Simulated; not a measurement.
A trial cell of CuSnF₄, before relaxation:

```
Cu Sn F
1.0
     2.91027    0.00000    0.00000
    -1.45514    2.52037    0.00000
     0.00000    0.00000   12.74776
Cu Sn F
1 1 4
Direct
  0.00000 0.00000 0.50000
  0.00000 0.00000 0.00000
  0.00000 0.00000 0.15904
  0.00000 0.00000 0.84096
  0.00000 0.00000 0.64327
  0.00000 0.00000 0.35673
```

All numbers below come from DFT PBE+D3(BJ), scalar-relativistic, plane waves, PAW. Cutoff 420 eV, Gaussian smearing, Γ-centred meshes. Cell and atoms relax first on a coarse mesh and then on a finer one. In between, the cell is made exact in the group found at 0.06 Å. In metals the finer mesh still leaves noise of several meV/atom or more. The steps can't lower the symmetry of their start. Collinear spin, starting moments Cu 1.0 μB.

A guess keeps its type if space group and coordination stay and the shape of the cell changes little (axis ratios within about 15 %, angles within 6°); the volume may change.

Question: Does this structure survive the relaxation?

Answer: It keeps its type. The symmetry stays P6/mmm (No. 191). The volume per atom grows by 22.9 %, from 15.6 to 19.2 Å³. The shortest distance goes from 1.83 Å (Cu–F) to 1.71 Å (Cu–F). The ratio c/a of the conventional cell changes by a factor of 0.93. Counting neighbours within 15 % of an atom's shortest distance, the start has Cu 2, F 1, Sn 2 and the end Cu 2, F 1, Sn 2.

The last run used collinear spin, a 12×12×4 mesh (in the run's order of axes) for its 6-atom cell and Gaussian smearing of 0.10 eV. In such compounds of Cu a zero gap at this level may well be an artefact, since no Hubbard U is applied. Another magnetic order may lie lower. A structure relaxed within its symmetry needn't be a true minimum.

Wall times with 6 atoms in the input, where recorded: PBE+D3(BJ) single point, 31 s; PBE+D3(BJ) cell relaxation (2 runs), 2.8 to 9.8 min each. They ran on one thread of Arm Neoverse N1. Launch command: `dft run input.yaml --threads 1 --pin off --max-ram 2560MiB --backend cpu --events-out ev --progress --plain --runs-dir out`. The times give a sense of scale, and aren't a controlled comparison. The hosts were shared, and the program was a development build.
